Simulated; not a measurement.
SrSi2, in the lowest among the structures calculated here: I4₁/amd, origin choice 1 (No. 141), tI12; a = b = 4.387 Å, c = 13.733 Å, α = β = γ = 90.00°; Sr 4b (0.000, 0.000, 0.500); Si 8e (0.000, 0.000, 0.085). Level of theory: PBEsol (plane waves to 420 eV, PAW, scalar-relativistic). Element references, the lowest calculated here: Si (Fd-3m), Sr (Fm-3m).

Task: Give the formation energy of this I4₁/amd form of SrSi2 from the elements at the level PBEsol.

Result: -0.43 eV/atom.

Task: Is it stable against the other phases calculated?

Result: Yes: the most favourable decomposition, SrSi2 → 1.5 Si + 0.5 Sr2Si (Si Fd-3m, Sr2Si Pnma), costs 0.24 eV/atom.

Task: Over what range of chemical potentials is SrSi2 stable among the phases calculated here? Give the corners of its window as Δμ = μ − μ(element).

Result: 
```tsv
in equilibrium with	Δμ(Si) (eV)	Δμ(Sr) (eV)
Si	0.00	-1.30
Sr2Si	-0.47	-0.36
```

At every corner Σ nΔμ equals the formation energy, about -1.3 eV per formula unit; the corners carry the error of several atoms' energies, a few 0.01 eV.

This is the hull of the energies calculated here, no anion corrections; phases that were not calculated are missing from it. One is the known compound SrSi, which lies between SrSi2 and Sr2Si and can lower the decomposition cost and narrow the window on its Sr-rich side. At ambient conditions SrSi2 is cubic (P4₃32); the I4₁/amd form is made at high pressure and temperature. Values are rounded to 0.01 eV/atom. The compounds carry no spin polarisation.
